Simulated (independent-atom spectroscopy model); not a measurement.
## SrCdSiS₄: microprobe k-ratios

Material: SrCdSiS₄, density 3.559 g/cm³ (from a cell in the Crystallography Open Database). Simulated microprobe data: single-scattering Monte Carlo (8000 tracks, Dirac elastic cross sections, Joy-Luo stopping), k-ratios against notional pure-element standards, absorption on the way out, no fluorescence or Coster-Kronig feeding. H to Be give no line.

Input settings:

```yaml
task: "epma"
elements: ["Sr", "Cd", "Si", "S"]
counts: [1, 1, 1, 4]
density: 3.559   # g/cm^3
beam_energy: 20.0   # keV
take_off_angle: 52.5   # deg
```

Beam 20 keV at normal incidence, take-off angle 52.5°.

```
 line  mass share (%)  k-ratio  k / mass fraction  escaping fraction  mean depth (nm)
Sr Lα            24.6    0.216               0.88               0.71              810
Cd Lα            31.5    0.243               0.77               0.73              760
Si Kα             7.9   0.0688               0.87               0.69              810
 S Kα            36.0    0.286               0.79               0.66              790
```

Run: 0.86 s of CPU time on 1 thread of Intel(R) Xeon(R) Processor @ 2.60GHz (shared host), peak memory 0.87 GiB. The time includes the standards where they had not yet been cached.
